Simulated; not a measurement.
Ge3H2:
```yaml
crystal:
  lattice:
    - [4.06608, 0.00000, 0.00000]
    - [0.00000, 5.74467, 0.00000]
    - [0.00000, 0.00000, 39.00000]
  atoms:
    - { symbol: Ge, position: [0.75000, 0.87861, 0.44904] }
    - { symbol: Ge, position: [0.25000, 0.12139, 0.44904] }
    - { symbol: Ge, position: [0.25000, 0.37566, 0.50000] }
    - { symbol: Ge, position: [0.75000, 0.62434, 0.50000] }
    - { symbol: Ge, position: [0.75000, 0.87861, 0.55096] }
    - { symbol: Ge, position: [0.25000, 0.12139, 0.55096] }
    - { symbol: H, position: [0.75000, 0.72320, 0.41637] }
    - { symbol: H, position: [0.25000, 0.27680, 0.41637] }
    - { symbol: H, position: [0.75000, 0.72320, 0.58363] }
    - { symbol: H, position: [0.25000, 0.27680, 0.58363] }
```
The layer is periodic in x and y and isolated along z.

Relaxed with PBE.

Q: All from plane-wave PAW PBE, unless another level is named. Give the ionisation potential (Kohn–Sham).

A: 4.60 eV.

Q: Give the hole effective mass, in the valley at Γ.

A: 0.072 along x, 0.48 along y (mₑ).

Q: Predict the electron effective mass, in the valley at Y.

A: 0.089 along x, 0.28 along y (mₑ).

Q: Give the band gap.

A: 1.08 eV (indirect).

Space group Pmma (H-ended (110) sheet of 3 planes). The layer was typed in or built on a layer type; whether it exists free-standing was not checked. The cell was relaxed with PBE under the symmetry of its start; its stability against distortions is not shown here. Spin–orbit coupling is left out wherever it is not named.

Potentials: the later of the program's two PAW sets.
